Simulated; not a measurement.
MgO in space group P4_2/mnm (No. 136; Mg on 4g, O on 4f) at seven volumes, DFT-r²SCAN with PAW potentials, shape and atoms relaxed at each. One row is withheld.

```csv
V (Å³/atom),P (GPa),gap on the k-mesh (eV)
11.234,11.63,4.58
11.605,7.64,4.46
11.975,3.63,4.31
12.345,0.00,4.17
12.716,-3.20,4.03
13.086,-6.01,3.90
13.456,?,?
```

Question: Fit the shown pressures and predict the withheld one.

Answer: P = (3/2)B₀(x^(7/2) − x^(5/2))[1 + (3/4)(B′ − 4)(x − 1)] with x = (V₀/V)^(2/3). Least squares on the six rows gives V₀ = 12.355 Å³/atom, B₀ = 113 GPa, B′ = 2.05. At V = 13.456, x = 0.9447 and P = -8.79 GPa. The run itself gave -8.44 GPa.

Question: Do the same for the gap.

Answer: A parabola in y = ln(V/V₀) gives E_g = 4.17 + (-4.6)y + (-3)y² eV; at y = 0.0854 that is 3.76 eV. The run gave 3.77 eV.

The start of the workflow was typed in or built on a structure type; neither database checked (COD, Materials Project) lists it. It is not the phase usual at ambient conditions (space group No. 225). The cell was relaxed with r²SCAN under the symmetry of its start; whether a distortion lowers the energy is not shown.

Potentials: the later of the program's two PAW sets.
